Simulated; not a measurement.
InSe in space group P-6m2 (No. 187; In on 2g, In on 2h, Se on 2i, Se on 2h) at seven volumes, the unnamed program at the r²SCAN+D4 level (PAW), shape and atoms relaxed at each. One row is withheld.

```
V (Å³/atom)  P (GPa)  gap on the k-mesh (eV)
-----------  -------  ----------------------
27.158          3.30                    0.92
28.053             ?                       ?
28.948          0.79                    0.83
29.844          0.00                    0.85
30.739         -0.53                    0.90
31.634         -0.83                    1.02
32.530         -0.96                    1.14
```

Fit the shown pressures and predict the withheld one.

P = (3/2)B₀(x^(7/2) − x^(5/2))[1 + (3/4)(B′ − 4)(x − 1)] with x = (V₀/V)^(2/3). Least squares on the six rows gives V₀ = 29.849 Å³/atom, B₀ = 20.7 GPa, B′ = 12.26. At V = 28.053, x = 1.0422 and P = 1.83 GPa. The run itself gave 1.87 GPa.

Do the same for the gap.

A parabola in y = ln(V/V₀) gives E_g = 0.85 + (1.4)y + (23)y² eV; at y = -0.0621 that is 0.85 eV. The run gave 0.85 eV.

The workflow started from a Materials Project entry (that database holds measured and hypothetical structures alike); the Crystallography Open Database copy checked does not list it. It is one of several stacking polytypes of layered InSe. Symmetry was held in the r²SCAN+D4 relaxation; its stability against distortions is not shown here. Spin–orbit coupling is left out wherever it is not named.

Potentials: the later of the program's two PAW sets.
